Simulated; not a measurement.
# Calculated with an electronic-structure code: Bi2TeSe2, vacancy hop by nudged elastic band

The input file (plane waves):

```yaml
crystal:
  lattice:
    - [8.41395667, -5.8e-07, -1.4e-07]
    - [-4.20697784, 7.28670051, 7.0e-08]
    - [-2.10348892, 1.21445018, 9.76799604]
  atoms:
    - { symbol: Bi, position: [0.20202711, 0.3017351, 0.19176405] }
    - { symbol: Bi, position: [0.29984677, 0.19589596, 0.80505894] }
    - { symbol: Se, position: [0.10216931, 0.39277603, 0.63368532] }
    - { symbol: Se, position: [0.38844075, 0.10438237, 0.36342235] }
    - { symbol: Bi, position: [0.19973094, 0.80607148, 0.19041811] }
    - { symbol: Bi, position: [0.29882252, 0.6987654, 0.80425469] }
    - { symbol: Se, position: [0.10336696, 0.89286839, 0.63670739] }
    - { symbol: Se, position: [0.39422203, 0.60380878, 0.36537556] }
    - { symbol: Te, position: [0.00073463, 0.49986934, -0.00160775] }
    - { symbol: Bi, position: [0.69603576, 0.29742055, 0.1945501] }
    - { symbol: Bi, position: [0.79804189, 0.19688359, 0.80663146] }
    - { symbol: Se, position: [0.60809713, 0.3957681, 0.6371986] }
    - { symbol: Se, position: [0.89539248, 0.10549492, 0.36809216] }
    - { symbol: Te, position: [0.49686431, -0.00034397, 0.00254756] }
    - { symbol: Bi, position: [0.69905567, 0.80116144, 0.19193984] }
    - { symbol: Bi, position: [0.80599354, 0.70014643, 0.80599236] }
    - { symbol: Se, position: [0.60805225, 0.89464289, 0.63080376] }
    - { symbol: Se, position: [0.89760991, 0.60633371, 0.36517293] }
    - { symbol: Te, position: [0.50533358, 0.50042228, -0.00026371] }
kpoints:
  mp_grid: { grid: [2, 2, 2] }
magnetization:
  spin_polarized: false
scf:
  occupations: { method: fermi_dirac, width: 0.05 }
hamiltonian:
  pseudopotentials: { kind: paw }
  xc: pbe
basis:
  ecutwfc: 420
neb:
  images: 3
  relax_end_points: true
  climbing: true
  f_tol: 0.1
  max_iterations: 40
  order_check: false
  final_atoms:
    - { symbol: Bi, position: [0.20202711, 0.3017351, 0.19176405] }
    - { symbol: Bi, position: [0.29984677, 0.19589596, 0.80505894] }
    - { symbol: Se, position: [0.10216931, 0.39277603, 0.63368532] }
    - { symbol: Se, position: [0.38844075, 0.10438237, 0.36342235] }
    - { symbol: Bi, position: [0.19973094, 0.80607148, 0.19041811] }
    - { symbol: Bi, position: [0.29882252, 0.6987654, 0.80425469] }
    - { symbol: Se, position: [0.10336696, 0.89286839, 0.63670739] }
    - { symbol: Se, position: [0.39422203, 0.60380878, 0.36537556] }
    - { symbol: Te, position: [0.00073463, 0.49986934, -0.00160775] }
    - { symbol: Bi, position: [0.69603576, 0.29742055, 0.1945501] }
    - { symbol: Bi, position: [0.79804189, 0.19688359, 0.80663146] }
    - { symbol: Se, position: [0.60809713, 0.3957681, 0.6371986] }
    - { symbol: Se, position: [0.89539248, 0.10549492, 0.36809216] }
    - { symbol: Te, position: [0.99715328, 0.00110738, 0.00162003] }
    - { symbol: Bi, position: [0.69905567, 0.80116144, 0.19193984] }
    - { symbol: Bi, position: [0.80599354, 0.70014643, 0.80599236] }
    - { symbol: Se, position: [0.60805225, 0.89464289, 0.63080376] }
    - { symbol: Se, position: [0.89760991, 0.60633371, 0.36517293] }
    - { symbol: Te, position: [0.50533358, 0.50042228, -0.00026371] }
```

Run with:

```bash
dft run input.yaml --threads 4 --pin off --max-ram 8192MiB --backend cpu --events-out ev --progress --plain --runs-dir out
```

Origin of the cell: a database entry, scaled a little.

The cell is 2×2×1 cells of Bi2TeSe2 with one Te taken out; atom 14 (Te) hops into the empty site, 4.21 Å away before the end points are relaxed. All atoms were shaken by about 0.02 Å first.

Output (shortened):

```
SCF iter   1: F=—  HF=-163868.044222 eV  Δρ=2.14e-3  dr2=1.55e-1  defer=26
SCF iter   2: F=—  HF=-163868.013122 eV  Δρ=1.34e-3  dr2=3.45e-2  defer=112
SCF iter   3: F=—  HF=-163868.008390 eV  Δρ=6.74e-4  dr2=1.52e-2  defer=112
[… 4 lines left out …]
SCF iter   8: F=—  HF=-163868.006082 eV  Δρ=8.78e-6  dr2=1.23e-6  defer=116
SCF iter   9: F=—  HF=-163868.006082 eV  Δρ=4.16e-6  dr2=2.62e-7  defer=116
SCF iter  10: F=-163868.006082 eV  HF=-163868.006082 eV  Δρ=1.83e-6  dr2=5.16e-8
NEB iter   1: max|band force component| = 8.298e0 eV/Å  barrier→ = 6.3351 eV  barrier← = 6.3351 eV  Δτ_max = 0.2000 Å  (56 SCF iters)
NEB iter   2: max|band force component| = 4.069e0 eV/Å  barrier→ = 3.3683 eV  barrier← = 3.3683 eV  Δτ_max = 0.1858 Å  (32 SCF iters)
NEB iter   3: max|band force component| = 2.126e0 eV/Å  barrier→ = 2.1196 eV  barrier← = 2.1195 eV  Δτ_max = 0.1983 Å  (30 SCF iters)
NEB iter   4: max|band force component| = 5.721e-1 eV/Å  barrier→ = 1.4674 eV  barrier← = 1.4674 eV  Δτ_max = 0.1223 Å  (31 SCF iters)
NEB iter   5: max|band force component| = 3.439e-1 eV/Å  barrier→ = 1.3127 eV  barrier← = 1.3126 eV  CI = image 2  Δτ_max = 0.0551 Å  (28 SCF iters)
NEB iter   6: max|band force component| = 1.495e-1 eV/Å  barrier→ = 1.2845 eV  barrier← = 1.2845 eV  CI = image 2  Δτ_max = 0.0348 Å  (26 SCF iters)
NEB iter   7: max|band force component| = 5.702e-2 eV/Å  barrier→ = 1.2732 eV  barrier← = 1.2732 eV  CI = image 2  Δτ_max = 0.0510 Å  (24 SCF iters)
NEB iter   8: max|band force component| = 1.309e-1 eV/Å  barrier→ = 1.2776 eV  barrier← = 1.2776 eV  CI = image 2  Δτ_max = 0.0256 Å  (8 SCF iters)
NEB iter   9: max|band force component| = 3.881e-2 eV/Å  barrier→ = 1.2689 eV  barrier← = 1.2689 eV  CI = image 2  Δτ_max = 0.0000 Å  (23 SCF iters)
--- NEB band (5 images, 9 band iterations, 258 SCF iterations, 99 more in tests of the images' electronic states and relaxations of end points) ---
  forward barrier  = 1.268901 eV
  backward barrier = 1.268881 eV
  lagrangian_above_aufbau_ev (what the smearing adds, to first order; not taken off the barriers): saddle image -0.003291 eV, end points -0.022946 and -0.022711 eV
  climbing image's point = of an order that was not read
  energies are F+E_penalty+E_count in eV, relative to image 0
  image     s (Å)  Δ vs image 0  max|band force component| (eV/Å)
      0    0.0000      0.000000                                 —
      1    1.3677      0.658125                          2.178e-2
  *   2    2.7356      1.268901                          3.881e-2
      3    4.1065      0.658025                          3.276e-2
      4    5.4771      0.000019                                 —
```

The converged band:

```
image  path over all atoms (Å)  ΔF (eV)  Te x      y  z (Å)
    0                     0.00    0.000  4.21   0.00   0.00
    1                     1.37    0.658  5.07  -0.01  -0.02
    2                     2.74    1.269  6.31  -0.02  -0.01
    3                     4.11    0.658  7.56  -0.01   0.01
    4                     5.48    0.000  8.42   0.00   0.00
```

Highest image (2), forces in eV/Å:

```xyz
19
Lattice="8.414 0.000 0.000 -4.207 7.287 0.000 -2.103 1.214 9.768" Properties=species:S:1:pos:R:3:forces:R:3 pbc="T T T" image=2
Bi   -0.068    2.125    1.904    0.002   -0.008   -0.021
Bi    0.120    2.530    7.769   -0.003    0.002    0.026
Se   -1.868    3.871    6.380   -0.012   -0.006    0.016
Se    2.093    1.236    3.539   -0.002    0.010    0.018
Bi   -2.224    5.971    1.986    0.002   -0.008   -0.027
Bi   -2.027    6.377    7.860   -0.011   -0.011    0.005
Se   -4.191    7.254    6.220    0.004   -0.001   -0.010
Se   -0.231    4.628    3.376    0.001    0.006   -0.006
Te   -2.150    3.710   -0.147    0.001    0.009   -0.001
Bi    4.314    2.094    1.930    0.003   -0.014   -0.025
Bi    4.113    2.638    7.052    0.005   -0.024   -0.014
Se    1.802    4.053    6.163    0.009   -0.004    0.004
Se    6.379    1.217    3.780    0.004   -0.011    0.002
Te    6.310   -0.016   -0.010   -0.001    0.039    0.023
Bi    2.200    5.865    2.714    0.007    0.018    0.003
Bi    2.005    6.405    7.828   -0.002   -0.002    0.015
Se   -0.065    7.282    5.981    0.000    0.019    0.002
Se    4.513    4.442    3.592   -0.008    0.007    0.003
Te    2.154    3.568    0.140    0.001   -0.018   -0.014
```

Barrier of this path: 1.27 eV forwards, 1.27 eV backwards, after 9 band iterations.

Caveats: no spin-orbit coupling, though heavy elements are present; the k mesh is coarse if the cell is a metal; a small cell with a neutral vacancy and no spin, whose shape can make like sites unlike; the cell is held at a rescaled volume, and strain moves barriers; the hop was drawn among near neighbours and need not be the easiest path; few images and a loose tolerance, and neither the top nor the ends were tested for their order.

Time: 3.7 min on 4 threads of AMD EPYC 9R45 96-Core Processor (Zen 5), with other jobs on the host, peak memory 4.1 GiB, from the program's own first density.
